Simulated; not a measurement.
A geometry of TiNi away from equilibrium: step 9 of the relaxation of a generated cell, TiNi built in the AFLOW prototype AB_hP12_194_af_bf (as in MoC). These are PBEsol (plane waves to 420 eV, PAW, scalar-relativistic) values and carry that method's errors. Γ-centred k-mesh 9×9×2 on the run's cell (coarser than for final values), Fermi–Dirac smearing 0.05 eV.

```xyz
12
Lattice="3.0926 0.0000 0.0000 -1.5463 2.6782 0.0000 0.0000 0.0000 19.9338" Properties=species:S:1:pos:R:3 pbc="T T T"
Ni     0.0000     0.0000     4.9835
Ni     0.0000     0.0000    14.9504
Ni     0.0000     1.7855    11.6189
Ni     1.5463     0.8927     1.6520
Ni     1.5463     0.8927     8.3150
Ni     0.0000     1.7855    18.2819
Ti     0.0000     0.0000     0.0000
Ti     0.0000     0.0000     9.9669
Ti     0.0000     1.7855     3.3222
Ti     1.5463     0.8927    13.2891
Ti     1.5463     0.8927    16.6116
Ti     0.0000     1.7855     6.6447
```
Spin-polarised start, with parallel moments on Ni.

### Question
Which atoms carry the largest force, and which way does it point?

### Answer
0.01 eV/Å, on Ti9, Ti10, Ti11, Ti12 (atoms numbered as listed); on Ti9 its components are (0.00, 0.00, 0.01).

### Question
What is the pressure?

### Answer
+3.1 GPa, compression positive.

### Question
How far above the relaxed end point is this geometry?

### Answer
0.07 eV/atom; the path ends in P6₃/mmc (No. 194).

No spin polarisation in the result: the starting moments vanished. A magnetic state may lie lower.

The run could not lose the symmetry of its start: the end is stationary, and may be a saddle point rather than a minimum.

The end of the path is a generated cell of TiNi: the first start was made by placing the elements on the sites of a structure type, and the end was not matched to a known phase here, so it may be hypothetical. Known forms of TiNi include space group No. 221.
